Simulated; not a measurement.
KF:
```xyz
2
Lattice="0.0000 2.5813 2.5813 2.5813 0.0000 2.5813 2.5813 2.5813 0.0000" Properties=species:S:1:pos:R:3 pbc="T T T"
K      0.0000     0.0000     0.0000
F      2.5813     2.5813     2.5813
```

Cartesian axes are those of the cell as given.

Give the high-frequency dielectric tensor and the Born effective charge tensors of the independent atoms from DFPT, DFT-LDA with PAW potentials.


ε∞:
```
2.10  0.00  0.00
0.00  2.10  0.00
0.00  0.00  2.10
```
Z* of atom 1 (K), rows: field, columns: displacement, in e:
```
1.15  0.00  0.00
0.00  1.15  0.00
0.00  0.00  1.15
```
Z* of atom 2 (F), rows: field, columns: displacement, in e:
```
-1.15   0.00   0.00
 0.00  -1.15   0.00
 0.00   0.00  -1.15
```


Space group Fm-3m (rock salt). The LDA relaxation kept the symmetry of its start; phonons on a q-mesh show no instability.

Potentials: the later of the program's two PAW sets.
